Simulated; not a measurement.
Spin-polarised electrodes

A short materials screen. Jullière's model turns the spin polarisations of two electrodes into a tunnel magnetoresistance; one measure of polarisation counts ballistic channels by spin.

The reference row is hcp Co. All rows are ferromagnetic metals at this level. The counter-electrode is the reference.

### Data

Levels of theory: plane, G↑, G↓: PBEsol, ballistic channels at the Fermi level, averaged over 0.1 eV, imposed ferromagnetic order; ↑ is the majority spin.

Working rules: total = G↑ + G↓; P = (G↑ − G↓)/total; TMR = 2PP_ref/(1 − PP_ref); size |P|.

| crystal | plane | G↑/A (10¹⁵ S/m²) | G↓/A (10¹⁵ S/m²) | total G/A (10¹⁵ S/m²) | polarisation | Jullière TMR (%) | size of P |
|---|---|---|---|---|---|---|---|
| hcp Co, reference | (100) | 0.46 | 0.62 | 1.080 | −0.148 | 4 | 0.15 |
| fcc Ni | (111) | 0.47 | 1.33 | 1.800 | −0.478 | 15 | 0.48 |
| FeNi3 (Cu3Au type) | (001) | 0.51 | 0.42 | 0.930 | 0.097 | −3 | 0.10 |
| MnSi (P2₁3) | (001) | 0.09 | 0.33 | 0.420 | −0.571 | 18 | 0.57 |

Magnetic states: hcp Co ferromagnetic, as set for this run; fcc Ni ferromagnetic, as set for this run; FeNi3 ferromagnetic, as set for this run; MnSi ferromagnetic, as set for this run (the real crystal orders in a long-period helix at zero field). Cells under pressure at the level used (negative: too large): hcp Co −6 GPa, fcc Ni −2 GPa, FeNi3 −4 GPa, MnSi −2 GPa. Spin–orbit coupling is left out unless named.

### Worked example

The steps for fcc Ni:

1. total conductance: 0.47 + 1.33 = 1.800 × 10¹⁵ S/m²
2. P = (0.47 − 1.33)/1.800 = −0.478
3. Jullière TMR: 200 × (−0.478) × (−0.148)/(1 − (−0.478) × (−0.148)) = 15 %
4. size of the polarisation: |−0.478| = 0.48

Worked for hcp Co:

total conductance: 0.46 + 0.62 = 1.080 × 10¹⁵ S/m²; P = (0.46 − 0.62)/1.080 = −0.148; Jullière TMR: 200 × (−0.148) × (−0.148)/(1 − (−0.148) × (−0.148)) = 4 %; size of the polarisation: |−0.148| = 0.15.

### Result

Ranking by size of the polarisation, highest first: MnSi (0.57 ± 0.048), fcc Ni (0.48 ± 0.032), hcp Co (0.15 ± 0.040) ≈ FeNi3 (0.10 ± 0.041). The ± follows from allowances picked for this note (G↑ 5 % and 0.01 10¹⁵ S/m², G↓ 5 % and 0.01 10¹⁵ S/m², 0.015 on the figure itself), carried to first order and added in quadrature; ≈ joins neighbours closer than their two ± added in quadrature. On this figure 2 of 3 candidates do clearly better than the reference.

Pareto front for high size of the polarisation and high total conductance: fcc Ni (0.48, 1.800); MnSi (0.57, 0.420). The reference is off the front.

### Caveats

Drawn were familiar ferromagnets and crystals whose ferromagnetic order came lowest or stable in another run. Tunnelling weights states by their decay in the barrier, so a crystalline barrier can reverse or far exceed this estimate. A negative TMR means opposite signs of P. Cells are taken as filed or relaxed beforehand. Rows are perfect crystals in the structures named, stable or not; films, defects and interfaces will differ. Rows were sampled with a lean to familiar crystals, related or not, whatever their agreement with measurement; tables with many equal figures were not kept. Limits of the draw: familiar magnets or over 0.8 μB an atom, both spins conducting. As a rule kept out of such tables: 4f compounds, cells found unstable in the tests at hand, cells close to a higher symmetry, and runs set to a pressure or over 12 % in volume from the crystal's fullest run.
